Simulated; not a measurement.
Given:

SiNi₂:
```cif
data_Ni4Si2
_chemical_formula_sum 'Si2 Ni4'
_space_group_name_H-M_alt 'P63/mmc'
_space_group_IT_number 194
_space_group_name_Hall '-P 6c 2c'
_cell_length_a 3.91181
_cell_length_b 3.91181
_cell_length_c 4.99085
_cell_angle_alpha 90.000
_cell_angle_beta 90.000
_cell_angle_gamma 120.000
loop_
_atom_site_label
_atom_site_type_symbol
_atom_site_symmetry_multiplicity
_atom_site_Wyckoff_symbol
_atom_site_fract_x
_atom_site_fract_y
_atom_site_fract_z
_atom_site_occupancy
Si1 Si 2 d 0.66667 0.33333 0.25000 1
Ni1 Ni 2 c 0.33333 0.66667 0.25000 1
Ni2 Ni 2 a 0.00000 0.00000 0.00000 1
```

This is the PBE-relaxed structure.

Question: All from DFT-PBE with PAW potentials, unless another level is named. Estimate the electronic character.

Answer: metallic (no gap).

Question: Predict the density of states at the Fermi level.

Answer: 0.63 states/eV per atom (mean over ±0.08 eV).

Question: What about the formation energy from the elements (no fitted shifts)?

Answer: -0.50 eV/atom.

Space group P6_3/mmc. The workflow started from a Materials Project entry (that database holds measured and hypothetical structures alike); the Crystallography Open Database files this formula in space group No. 194, but the cells were not matched. Its standing as an ambient phase is unchecked. Symmetry was held in the PBE relaxation; its stability against distortions is not shown here. The run is not spin-polarised. The references are the lowest solids computed at this level, not always the standard phases.

Potentials: the later of the program's two PAW sets.
